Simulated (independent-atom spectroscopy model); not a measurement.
DyLuO₃: X-ray fluorescence

Material: DyLuO₃, density 9.429 g/cm³ (from a DFT-relaxed cell). Calculated with the Sherman equation for a thick sample under monochromatic light: primary fluorescence only, ideal detector. Only a fixed set of main lines is modelled (Kα, Kβ; from Sc Lℓ, Lη, Lα, Lβ1-4,6,15, Lγ1-3; from Gd Mα and Mβ, which are rough), and Siegbahn partners within 80 eV are merged at their weighted mean. Lines under 1 keV or 0.3 % are left out.

Input settings:

```yaml
task: "xrf"
elements: ["Dy", "Lu", "O"]
counts: [1, 1, 3]
density: 9.429   # g/cm^3
photon_energy: 20.216   # keV
incidence_angle: 45   # deg
take_off_angle: 45   # deg
```

Conditions: 20.216 keV photons, incidence 45°, take-off 45° from the surface.

```
energy (keV)  assignment  relative intensity  depth (μm)
       1.291    Dy Mα1,2                0.36        0.41
       1.582    Lu Mα1,2                 1.2        0.26
       5.743       Dy Lℓ                 1.4         2.3
       6.491    Dy Lα1,2                42.4         3.0
       6.534       Dy Lη                0.73         3.0
       6.753       Lu Lℓ                 3.5         3.2
       7.204      Dy Lβ4                 7.5         3.7
       7.248      Dy Lβ1                33.3         3.7
       7.370      Dy Lβ3                10.9         3.8
       7.374      Dy Lβ6                0.54         3.9
       7.636   Dy Lβ2,15                 9.9         4.1
       7.650    Lu Lα1,2               100.0         4.1
       7.857       Lu Lη                 1.2         2.9
       8.426      Dy Lγ1                 5.2         3.3
       8.607      Lu Lβ4                 8.9         2.9
       8.709      Lu Lβ1                46.2         3.0
       8.737    Dy Lγ2,3                 3.6         3.0
       8.738      Lu Lβ6                0.77         3.0
       8.847      Lu Lβ3                12.3         3.1
       9.048   Lu Lβ2,15                12.3         3.0
      10.144      Lu Lγ1                 8.0         2.9
      10.490    Lu Lγ2,3                 4.8         2.7
```

The depth is the 1/e sampling depth of each line in this geometry.

No peak is listed for O: its lines are not excited, lie outside the range or fall under the cut.
